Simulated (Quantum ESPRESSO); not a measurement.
K2CO3, space group P6₃/mmc (No. 194):

```
K2CO3
1.0
    5.79955     0.00000     0.00000
   -2.89978     5.02256     0.00000
    0.00000     0.00000     6.67954
K C O
4 2 6
Cartesian
  2.89978   1.67418   5.00966
  0.00000   3.34837   1.66989
  0.00000   0.00000   3.33977
  0.00000   0.00000   0.00000
  0.00000   3.34837   5.00966
  2.89978   1.67418   1.66989
  1.12382   3.99721   5.00966
  1.77596   1.02535   1.66989
  2.89978   2.97186   1.66989
  0.00000   2.05070   5.00966
 -1.12381   3.99721   5.00966
  4.02359   1.02535   1.66989
```
The cell was made here from a computed Materials Project entry: strained by -2 % along the unique axis and by +1 % across it, atoms relaxed (PBE without dispersion, pw.x of a modified build of Quantum ESPRESSO, symmetry kept). The parent is K2CO3 in P6₃/mmc; whether this form has been observed was not checked. Stability against distortions was not tested.

```tsv
site	Wyckoff letter	site symmetry
K1	c	-6m2
K2	a	-3m
C	d	-6m2
O	h	mm2
```

Cores are frozen. Against all-electron runs on small test molecules, this scheme's |Vzz| missed by +10 % on K, +9 % on C, −2 to +6 % on O. Where η passes 0.9 the sign of Vzz means little.

**Question.** Where does symmetry force the field gradient to vanish or to be axial, and what does a PBE PAW density (pw.x of Quantum ESPRESSO, JTH datasets) with the all-electron reconstruction of Petrilli and co-workers give?

**Answer.** 
```tsv
site	by symmetry	Vzz (a.u.)	η_Q
K1	axial, η = 0 (an axis of order 3 or more)	0.408	0.00
K2	axial, η = 0 (an axis of order 3 or more)	under 0.02	–
C	axial, η = 0 (an axis of order 3 or more)	0.367	0.00
O	η is free	-1.214	0.98
```
